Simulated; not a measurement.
CdI$_{2}$ in space group P6_3mc (No. 186; Cd on 2b, I on 2a, I on 2b) at seven volumes, plane-wave PAW LDA, shape and atoms relaxed at each. One row is withheld.

```
V (Å³/atom)  P (GPa)  gap on the k-mesh (eV)
-----------  -------  ----------------------
30.313          2.80                    1.79
31.312          1.60                    1.87
32.311          0.68                    1.93
33.311          0.00                    2.00
34.310         -0.49                    2.06
35.309             ?                       ?
36.308         -0.87                    2.16
```

### Question
Fit the shown pressures and predict the withheld one.

### Answer
P = (3/2)B₀(x^(7/2) − x^(5/2))[1 + (3/4)(B′ − 4)(x − 1)] with x = (V₀/V)^(2/3). Least squares on the six rows gives V₀ = 33.318 Å³/atom, B₀ = 18.0 GPa, B′ = 11.59. At V = 35.309, x = 0.9620 and P = -0.73 GPa. The run itself gave -0.75 GPa.

### Question
Do the same for the gap.

### Answer
A parabola in y = ln(V/V₀) gives E_g = 2.00 + (2.0)y + (-2)y² eV; at y = 0.0580 that is 2.11 eV. The run gave 2.11 eV.

The first step of the workflow began from a Materials Project structure, measured or hypothetical; the Crystallography Open Database files this formula in space group No. 186, but the cells were not matched. Its standing as an ambient phase is unchecked. Symmetry was held in the LDA relaxation; its stability against distortions is not shown here. A crystal of weakly bound layers computed without a dispersion correction: the cell and the soft elastic constants depend strongly on that. Spin–orbit coupling is left out wherever it is not named.

Potentials: the later of the program's two PAW sets.
